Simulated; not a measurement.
Sensitivity of the gradients in Bi2Te2Pb2S3 to the input

Cell: a COD entry (perhaps calculated rather than measured) whose atoms were relaxed with PBE, the cell held.

```
CELL_PARAMETERS angstrom
4.26052 0.00000 0.00000
-2.13026 3.68972 0.00000
0.00000 0.00000 33.81797
ATOMIC_POSITIONS crystal
Bi 0.33333 0.66667 0.20293
Bi 0.66667 0.33333 0.79707
Bi 0.33333 0.66667 0.39807
Bi 0.66667 0.33333 0.60193
Te 0.33333 0.66667 0.74408
Te 0.66667 0.33333 0.25592
Te 0.00000 0.00000 0.34507
Te 0.00000 0.00000 0.65493
Pb 0.33333 0.66667 0.89896
Pb 0.66667 0.33333 0.10104
Pb 0.00000 0.00000 0.00000
Pb 0.00000 0.00000 0.50000
S 0.00000 0.00000 0.84882
S 0.00000 0.00000 0.15118
S 0.33333 0.66667 0.05044
S 0.66667 0.33333 0.94956
S 0.33333 0.66667 0.55024
S 0.66667 0.33333 0.44976
```

Sites (sets of like atoms) are named by element and the number of their first atom in this list.

Reference run. Method: Kohn–Sham DFT, PBE, plane waves and PAW, scalar-relativistic, 420 eV cutoff, Γ-centred 8×8×1 k-points, Fermi–Dirac smearing 0.02 eV.

Question: The input is changed as follows: `basis.ecutrho_ratio`: not typed → 9; `hamiltonian.dispersion`: not typed → d3bjatm. What happens to V_zz (10²¹ V/m²) and η?

Answer: 

```
site  atom  V_zz reference  η reference  V_zz changed  η changed
 Bi1     1           -0.73         0.00         -0.73       0.00
 Bi3     3           -0.78         0.00         -0.78       0.00
 Te5     5            0.95         0.00          0.95       0.00
 Te7     7            1.06         0.00          1.07       0.00
 Pb9     9            0.70         0.00          0.71       0.00
Pb11    11            0.62         0.00          0.62       0.00
Pb12    12            0.85         0.00          0.85       0.00
 S13    13           0.093         0.00         0.092       0.00
 S15    15           -0.34         0.00         -0.34       0.00
```

No V_zz moves by more than 0.01. The dispersion term itself leaves the density as it is.

On the reference run: Spin–orbit coupling is left out, which by the program's warning shifts gradients at and beside heavy atoms such as Bi and Pb by some per cent, and by up to a factor of two. With a gap of 0.4 eV on this mesh, small gradients can still move by 0.1 × 10²¹ V/m² or more as the k-mesh gets denser.

Of two timed runs behind this (inputs of 18 atoms), the shorter needed 21 s of wall time and the longer 44 s, on 4 threads of Arm Neoverse V1. Launch command: `dft run input.yaml --threads 4 --pin off --max-ram 8192MiB --backend cpu --events-out ev --progress --plain --runs-dir out`. The hosts were shared with other jobs. The program was a development build.
